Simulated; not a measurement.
A distorted cell of LiGaIr (space group P6_3/mmc):

```xyz
6
Lattice="4.0445 0.0000 0.0000 -2.0222 3.5026 0.0000 0.0000 0.0000 5.4216" Properties=species:S:1:pos:R:3 pbc="T T T"
Li     0.0000     2.3351     4.0662
Li     2.0222     1.1675     1.3554
Ga     0.0000     2.3351     1.3554
Ga     2.0222     1.1675     4.0662
Ir     0.0000     0.0000     0.0000
Ir     0.0000     0.0000     2.7108
```

All values below come from PBEsol (plane waves to 420 eV, PAW, scalar-relativistic). k mesh 13×13×9 (Γ-centred), Fermi-Dirac smearing 0.05 eV. E stands for the smeared free energy. Stress and pressure are positive under compression. LiGaIr is run without spin polarisation. LiGaIr was relaxed with its symmetry unable to fall. Spin-orbit coupling is left out, though Ir is heavy. This structure of LiGaIr comes from the Materials Project and wasn't matched to a measured cell, so whether it has been observed is unchecked.

Question: Give the stress tensor in GPa and the pressure.

Answer: 
```
   -1.7      0.0      0.0
    0.0     -1.7      0.0
    0.0      0.0     -2.1
```
The pressure, a third of the trace, is -1.8 GPa.

Question: It is the relaxed cell scaled evenly to V/V₀ = 1.012, atoms relaxed where free. What is its energy relative to the relaxed cell?

Answer: 1 meV/atom.

(Under strain, the slope of the energy per volume gives the stress and its curvature an elastic modulus.)
